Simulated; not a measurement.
Rigid (100) slab of SrCd, space group Pm-3m (No. 221):

```
CELL_PARAMETERS angstrom
4.07215 0.00000 0.00000
0.00000 4.07215 0.00000
0.00000 0.00000 23.10823
ATOMIC_POSITIONS crystal
Sr 0.50000 0.50000 0.36783
Cd 0.00000 0.00000 0.45594
Sr 0.50000 0.50000 0.54521
Cd 0.00000 0.00000 0.63107
```

The calculation used DFT PBE, scalar-relativistic, plane waves, PAW. Settings: cutoff 420 eV, Γ-centred mesh 7×7×1 on the computed 5-atom cell, Gaussian smearing of 0.10 eV; no spin polarisation. A dipole correction removes the field between periodic images along c.

An adatom of S is held over the places (i/4, j/4) of the 1×1 surface cell, counted from the highest atom (Cd), and only its height relaxes; one adatom per 16.6 Å².

Heights over the highest slab atom in Å:

```csv
i,j=0,j=1,j=2,j=3
0,2.31,2.05,1.17,2.05
1,2.05,1.75,0.79,1.75
2,1.17,0.79,0.69,0.79
3,2.05,1.75,0.79,1.75
```

**Question.** Among these places, where is the adatom most and least stable, and how far apart in energy?

**Answer.** Lowest at (i, j) = (2, 2); highest at (0, 0), 2.29 eV above. All energies in eV:

```csv
i,j=0,j=1,j=2,j=3
0,2.29,2.04,0.47,2.04
1,2.04,1.73,0.04,1.73
2,0.47,0.04,0.00,0.04
3,2.04,1.73,0.04,1.73
```

Spin polarisation was left out, and a magnetic state may lie lower.

Wall time of the runs, where recorded: PBE cell relaxation (2 atoms), 20 s on one thread of Arm Neoverse V1; PBE relaxation (7 runs, 4 to 5 atoms), 32 s to 1.7 min each on one thread (processor not recorded). Each time covers all that its run computed. Some hosts were shared, so the times are rough. The program was a development build.
